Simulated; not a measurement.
NaHO:
```cif
data_H2Na2O2
_chemical_formula_sum 'Na2 H2 O2'
_space_group_name_H-M_alt 'P21/m'
_space_group_IT_number 11
_space_group_name_Hall '-P 2yb'
_cell_length_a 3.43687
_cell_length_b 3.42262
_cell_length_c 6.03976
_cell_angle_alpha 90.000
_cell_angle_beta 106.456
_cell_angle_gamma 90.000
loop_
_atom_site_label
_atom_site_type_symbol
_atom_site_symmetry_multiplicity
_atom_site_Wyckoff_symbol
_atom_site_fract_x
_atom_site_fract_y
_atom_site_fract_z
_atom_site_occupancy
Na1 Na 2 e 0.33645 0.75000 0.17355 1
H1 H 2 e 0.05195 0.75000 0.60309 1
O1 O 2 e 0.86417 0.25000 0.22940 1
```

Relaxed with the unnamed program at the PBE level (PAW). Indices refer to the conventional cell of P2_1/m, a = 3.4369 Å, b = 3.4226 Å, c = 6.0398 Å, α = γ = 90.00°, β = 106.46°.

Question: Simulate the powder diffraction pattern (Cu Kα1, λ = 1.54056 Å; lines above 1 %) up to 2θ = 90°.

Answer: Simulated powder pattern, Cu Kα1, λ = 1.54056 Å (kinematic, ideal powder, no thermal factors, no anomalous dispersion; the 30 strongest lines at most, above 1 %, up to 2θ = 90°):

```
2θ (°)  d (Å)  I/Imax (%)       hkl
------  -----  ----------  --------
15.28   5.792          63     (001)
30.85   2.896          70     (002)
34.90   2.569         7.4     (101)
34.94   2.566         7.5  (-1 0 2)
37.86   2.374         100     (110)
37.88   2.373          99  (-1 1 1)
40.78   2.211          22     (012)
44.04   2.055         7.2     (111)
44.08   2.053         7.4  (-1 1 2)
47.02   1.931          20     (003)
47.24   1.922         6.2     (102)
47.30   1.920         6.2  (-1 0 3)
53.26   1.718          24  (-2 0 1)
53.50   1.711          24     (020)
54.72   1.676          32     (112)
54.77   1.675          32  (-1 1 3)
55.98   1.641         3.8     (021)
62.79   1.479         6.2     (201)
62.87   1.477         6.3  (-2 0 3)
63.04   1.473          12     (022)
68.56   1.368         2.9     (113)
69.15   1.357         3.6     (211)
69.22   1.356         3.6  (-2 1 3)
73.69   1.284         4.0     (202)
73.80   1.283         4.0  (-2 0 4)
73.95   1.281         7.9     (023)
78.87   1.213          11  (-2 2 1)
87.01   1.119         3.9     (221)
87.08   1.118         4.0  (-2 2 3)
89.17   1.097         4.3     (015)
```

The first step of the workflow began from a Materials Project structure, measured or hypothetical; the Crystallography Open Database files this formula in space group No. 11, but the cells were not matched. Its standing as an ambient phase is unchecked. Symmetry was held in the PBE relaxation; whether a distortion lowers the energy is not shown.

Potentials: the later of the program's two PAW sets.
